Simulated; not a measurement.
A run. Input:

Input:
```yaml
crystal:
  lattice:
    - [2.9791067937, 0.0, 0.0]
    - [-1.4895533969, 2.5799821639, 0.0]
    - [0.0, 0.0, 5.1405885309]
  atoms:
    - { symbol: Zn, position: [0.0, 0.0, 0.0] }
    - { symbol: Zn, position: [0.0, 0.0, 0.5] }
    - { symbol: O, position: [0.3333333333, 0.6666666667, 0.25] }
    - { symbol: O, position: [0.6666666667, 0.3333333333, 0.75] }
kpoints:
  mp_grid: { grid: [8, 8, 4] }
  band_path:
    path:
      - [[0.0, 0.0, 0.0], [0.5, 0.0, 0.0], [0.3333333333, 0.3333333333, 0.0], [0.0, 0.0, 0.0], [0.0, 0.0, 0.5], [0.5, 0.0, 0.5], [0.3333333333, 0.3333333333, 0.5], [0.0, 0.0, 0.5]]  # Γ-M-K-Γ-A-L-H-A
      - [[0.5, 0.0, 0.5], [0.5, 0.0, 0.0]]  # L-M
      - [[0.3333333333, 0.3333333333, 0.5], [0.3333333333, 0.3333333333, 0.0]]  # H-K
    npoints: 3
hamiltonian:
  xc: hse06
  pseudopotentials: { kind: paw }
scf:
  n_extra_bands: 8
  occupations: { method: fixed }
checkpoint: { write: static.run }
output:
  forces: true
  stress: true
  eigenvalues: true
  dos:
    e_range: [-15.0, 12.0]
    de: 0.05
    projected: { site_lists: { cell: [O, Zn] } }
```

Output (shortened):

```
WARN output.stress: scf.convergence.dr2_threshold = 1e-7 eV (the SCF's general default) is looser than the 4e-10 eV advised for a printed stress (1e-10 eV for …
WARN output.stress: scf.exx.energy_threshold = 1e-6 eV is looser than the 4e-8 eV advised for a stress under a hybrid functional (1e-8 eV for each atom of the …
Pseudopotential: Zn, paw, valence charge 12
Pseudopotential: O, paw, valence charge 6
Functional definition: HSE06
davidson cushion auto → on  (no smearing: the cushion is to keep the highest requested band from converging to the state above it …
Crystal: 4 atoms, lattice volume = 39.511 Å³
Basis set: ecut = 420 eV, 749 PW (Γ), exchange–correlation on 40×40×72 points (8 copies of the dense FFT grid, shifted against one another)
Bands: 26, of which v1, the nominal top of the filled ones, is band 18 counted from 1 (17 counted from 0)
Symmetry: 24 space group operations
Space group: P63/mmc (ITA 194), of the structure as read, at distance tolerance 3.4e-5 Å
k-points: 30 of 256
SCF iter   1: F=—  HF=-7772.746795 eV  |F-HF|=—  |Δ(HF+E_count)|=         —  Δρ=3.46e-3  dr2=2.96e-3  ethr=1.77e-3  ⟨swp⟩=8.4  Hψ=3934  notcnv=0
preconditioner: auto → none
SCF iter   2: F=—  HF=-7772.746330 eV  |F-HF|=—  |Δ(HF+E_count)|=   4.65e-4  Δρ=2.02e-3  dr2=9.44e-4  ethr=8.23e-6  ⟨swp⟩=4.1  Hψ=2733  notcnv=0
iter 3 solved again at ethr=1.45e-7 eV; its pass at ethr=2.62e-6 eV (dr2=5.24e-5 eV) is discarded
SCF iter   3: F=-7772.745935 eV  HF=-7772.745896 eV  |F-HF|=3.85e-5  |Δ(HF+E_count)|=   4.34e-4  Δρ=4.83e-4  dr2=5.24e-5  ethr=1.45e-7  ⟨swp⟩=2.1  Hψ=4094  notcnv=0
SCF 1 stopped early in 3 iterations: F = -7772.745935 eV  dr2 = 5.24e-5
Crystal: 4 atoms, lattice volume = 39.511 Å³
Exchange kernel: α = 0.2500, screened, ω = 0.2079 Å⁻¹, Wigner–Seitz truncation, v(0) = 1046.3719 eV·Å³, q-mesh 8×8×4, nearest image of the exchange supercell L …
Frozen-core exchange: fock
SCF iter   1: F=—  HF=-7772.530168 eV  |F-HF|=—  |Δ(HF+E_count)|=         —  Δρ=2.79e-2  dr2=1.50e-1  ethr=1.46e-6  ⟨swp⟩=6.1  Hψ=4004  notcnv=0
preconditioner: auto → none
SCF iter   2: F=—  HF=-7772.480505 eV  |F-HF|=—  |Δ(HF+E_count)|=   4.97e-2  Δρ=4.38e-3  dr2=7.91e-3  ethr=1.46e-6  ⟨swp⟩=4.0  Hψ=3243  notcnv=0
SCF iter   3: F=—  HF=-7772.500009 eV  |F-HF|=—  |Δ(HF+E_count)|=   1.95e-2  Δρ=6.55e-3  dr2=7.65e-3  ethr=1.46e-6  ⟨swp⟩=4.0  Hψ=3212  notcnv=0
SCF iter   4: F=—  HF=-7772.498831 eV  |F-HF|=—  |Δ(HF+E_count)|=   1.18e-3  Δρ=2.43e-3  dr2=9.30e-4  ethr=1.46e-6  ⟨swp⟩=3.8  Hψ=2272  notcnv=0
SCF iter   5: F=—  HF=-7772.499750 eV  |F-HF|=—  |Δ(HF+E_count)|=   9.19e-4  Δρ=9.31e-4  dr2=2.19e-4  ethr=1.46e-6  ⟨swp⟩=2.6  Hψ=1787  notcnv=0
SCF iter   6: F=—  HF=-7772.499678 eV  |F-HF|=—  |Δ(HF+E_count)|=   7.14e-5  Δρ=4.85e-4  dr2=8.55e-5  ethr=5.86e-7  ⟨swp⟩=3.0  Hψ=2458  notcnv=0
SCF iter   7: F=-7772.499655 eV  HF=-7772.499654 eV  |F-HF|=8.05e-7  |Δ(HF+E_count)|=   2.43e-5  Δρ=4.51e-5  dr2=8.38e-6  ethr=2.15e-7  ⟨swp⟩=3.0  Hψ=1901  notcnv=0
SCF 2 stopped early in 7 iterations: F = -7772.499655 eV  dr2 = 8.38e-6
hybrid outer 1: dexx = +2.607e-2 eV, tail = 1.15e-4 eV
Crystal: 4 atoms, lattice volume = 39.511 Å³
Exchange kernel: α = 0.2500, screened, ω = 0.2079 Å⁻¹, Wigner–Seitz truncation, v(0) = 1046.3719 eV·Å³, q-mesh 8×8×4, nearest image of the exchange supercell L …
Frozen-core exchange: fock
SCF iter   1: F=—  HF=-7772.498198 eV  |F-HF|=—  |Δ(HF+E_count)|=         —  Δρ=1.70e-4  dr2=6.22e-6  ethr=1.59e-6  ⟨swp⟩=2.7  Hψ=1796  notcnv=0
preconditioner: auto → none
SCF iter   2: F=—  HF=-7772.498199 eV  |F-HF|=—  |Δ(HF+E_count)|=   1.02e-6  Δρ=2.47e-5  dr2=4.50e-7  ethr=1.61e-8  ⟨swp⟩=4.0  Hψ=2626  notcnv=0
SCF iter   3: F=—  HF=-7772.498201 eV  |F-HF|=—  |Δ(HF+E_count)|=   1.71e-6  Δρ=1.55e-5  dr2=8.05e-8  ethr=2.80e-10  ⟨swp⟩=4.1  Hψ=2619  notcnv=0
SCF iter   4: F=-7772.498201 eV  HF=-7772.498201 eV  |F-HF|=1.86e-10  |Δ(HF+E_count)|=   1.22e-8  Δρ=3.70e-6  dr2=5.25e-9  ethr=1.51e-10  ⟨swp⟩=3.0  Hψ=2049  notcnv=0
SCF 3 converged in 4 iterations: F = -7772.498201 eV  dr2 = 5.25e-9
  Residual-converged pass: ⟨swp⟩=2.9  Hψ=1801  notcnv=0  max |occ|·‖R‖ = 2.4e-6 eV (tolerance 2.4e-6 eV)  dr2=5.24e-9  dr2_onsite=1.08e-9  max |Δocc| = 0.0e0
hybrid outer 2: dexx = +1.606e-6 eV, tail = 4.29e-8 eV, Δε = 9.20e-3 eV (about 2.33e-4 eV left of the loop's levels)
NSCF: frozen V_eff on 30 k-points
hybrid SCF converged: 2 outer / 11 inner (+3 warm-up), last move |dexx| = 1.61e-6 eV, tail = 4.29e-8 eV
Stability not checked (fock_operator)
Free energy (F): -7772.498201 eV
Frozen-core exchange: fock
Harris-Foulkes:  -7772.498201 eV  (|F-HF|=1.87e-10)
Internal energy: -7772.498201 eV  (E = F + TS)
E sigma→0 (E₀):  -7772.498201 eV
Fermi energy:    8.614340 eV
--- Per-component energies (eV) ---
  E_band       = 77.160457
  E_kinetic    = 613.859352
  E_local      = -3489.715625  (includes V_loc(G=0)·N_el)
  E_nonlocal   = 1344.617652
  E_hartree    = 1441.694634
  E_xc         = -334.201469
  E_vxc        = -231.066827  (∫ρ·V_xc dr)
  E_exx        = -122.769329  (= α·E_x^exact, valence–valence)
  E_paw        = -3953.951737  (= ΣΔE_a)
  E_vpaw       = -798.386406  (= ΣTr[D̂ρ^β])
  E_aug_tail   = 0.003962  (compensation charges beyond the density's cutoff)
  E_ewald      = -3273.263656
  E_core_change = 1.228014  (= ΣΔE_core)
  E_smearing   =  0.000000  (= −TS)
  E_closure    = 0.000001  (closes the sum)
  Σ components = -7772.498201   (vs F -7772.498201, Δ=0.00e0)
  [band-id]    e_kinetic+e_local+e_nonlocal+2·e_hartree+e_vxc+2·e_exx+e_vpaw+e_augmentation_tail = 77.162718   (vs E_band 77.160457, Δ=2.26e-3)
--- Forces (eV/Å), atoms counted from 1 ---
  atom   1  Zn     0.00000000     0.00000000     0.00000000
  atom   2  Zn     0.00000000     0.00000000     0.00000000
  atom   3  O      0.00000000     0.00000000     0.00000000
  atom   4  O      0.00000000     0.00000000     0.00000000
  max |Σ_I F_I| component: 1.85e-17 eV/Å
--- Stress (GPa, compression-positive) ---
        0.021694       0.000000       0.000000
        0.000000       0.021694       0.000000
        0.000000       0.000000       0.033608
  P = ⅓ Tr σ = 0.0257 GPa (0.257 kbar)
--- Band table (eV; the first three rows and the last of 30) ---
  k-point 0: bands = ["-11.3531", "-10.1040", "0.7020", "1.5984", "1.5984", "1.7425", "2.3964", "2.3964", "2.4211", "2.4211", "2.8364", "2.8364", "4.2392", "7.1243", "7.5342", "7.5342", "8.6143", "8.6143", "11.0759", "16.0745", "19.6647", "24.8699", …
  k-point 1: bands = ["-11.1944", "-10.3167", "1.0956", "1.7139", "1.7139", "1.8052", "2.3078", "2.3078", "2.4431", "2.4431", "2.7359", "2.7359", "4.2015", "6.0075", "7.7238", "7.7238", "8.4812", "8.4812", "12.3193", "15.6533", "20.1050", "24.3534", …
  k-point 2: bands = ["-10.7818", "-10.7818", "1.7225", "1.7225", "2.0075", "2.0075", "2.0075", "2.0075", "2.5678", "2.5678", "2.5678", "2.5678", "4.5922", "4.5922", "8.1293", "8.1293", "8.1293", "8.1293", "14.2675", "14.2675", "21.6985", "21.6985", …
  k-point 29: bands = ["-9.7939", "-9.7939", "1.4768", "1.4768", "1.8239", "1.8239", "2.1361", "2.1361", "2.5705", "2.5705", "2.9190", "2.9190", "4.1902", "4.1902", "5.1794", "5.1794", "8.1482", "8.1482", "17.4065", "17.4065", "19.2280", "19.2280", "21.7233", …
```

Cost: roughly 16 core-minutes on shared cores.

Space group P6_3/mmc (NiAs type). A made-up cell: these elements were put on the sites of a structure type; the Crystallography Open Database copy checked does not list it. It is not the phase usual at ambient conditions (space group No. 186). The cell was relaxed with HSE06 under the symmetry of its start; whether a distortion lowers the energy is not shown.

Potentials: the later of the program's two PAW sets.

The program is a plane-wave DFT code.
